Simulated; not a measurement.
Mg2Si (antifluorite type, space group Fm-3m)

```yaml
crystal:
  lattice:
    - [0.00000, 3.16274, 3.16274]
    - [3.16274, 0.00000, 3.16274]
    - [3.16274, 3.16274, 0.00000]
  atoms:
    - { symbol: Si, position: [0.00000, 0.00000, 0.00000] }
    - { symbol: Mg, position: [0.25000, 0.25000, 0.25000] }
    - { symbol: Mg, position: [0.75000, 0.75000, 0.75000] }
```

Scan: atom 2 (Mg, nearest neighbour Si at 2.739 Å; its periodic images, 4.5 Å or more away, move with it) is displaced towards the nearest neighbour, direction (-0.577, 0.577, 0.577) in Cartesian axes, by s. The other atoms stay.

Method: PBEsol (plane waves to 420 eV, PAW, scalar-relativistic). k mesh 10×10×10 (Γ-centred), Fermi-Dirac smearing 0.05 eV. The energy includes the smearing's −TS. As the smearing reaches across the gap at some points, energies and forces of such displacements shift with the k mesh and the smearing. Mg2Si was relaxed with its symmetry unable to fall. The PAW data are the program's earlier set. ΔE is measured from the undisplaced structure. The last digit holds for this mesh only.

```json
[
 {"s (Å)": "-0.820", "ΔE (meV/cell)": "785.3"},
 {"s (Å)": "-0.656", "ΔE (meV/cell)": "570.5"},
 {"s (Å)": "-0.492", "ΔE (meV/cell)": "362.7"},
 {"s (Å)": "-0.328", "ΔE (meV/cell)": "181.7"},
 {"s (Å)": "-0.164", "ΔE (meV/cell)": "51.2"},
 {"s (Å)": "0.000", "ΔE (meV/cell)": "0.0"},
 {"s (Å)": "0.164", "ΔE (meV/cell)": "65.2"},
 {"s (Å)": "0.328", "ΔE (meV/cell)": "297.2"},
 {"s (Å)": "0.492", "ΔE (meV/cell)": "772.6"},
 {"s (Å)": "0.656", "ΔE (meV/cell)": "1614.6"},
 {"s (Å)": "0.820", "ΔE (meV/cell)": "withheld"}
]
```

Problem. Fit a polynomial form (powers 2, 3, 4) to the given rows and predict ΔE at s = 0.820.

Solution. Least squares on the 10 given rows: ΔE = (2197)·s² + (1846)·s³ + (735.6)·s⁴, in meV/cell with s in Å; root-mean-square residual 10.04 meV/cell. At 0.820 the fit gives 2827.7 meV/cell; the calculation gives 3019.6 meV/cell, so the extrapolation is off by -191.9 (-6.4 %). The quadratic term alone would give 1477.3 meV/cell.

(For displaced atoms, the force is minus the slope of the energy, and its curvature is a force constant, which sets phonon frequencies.)
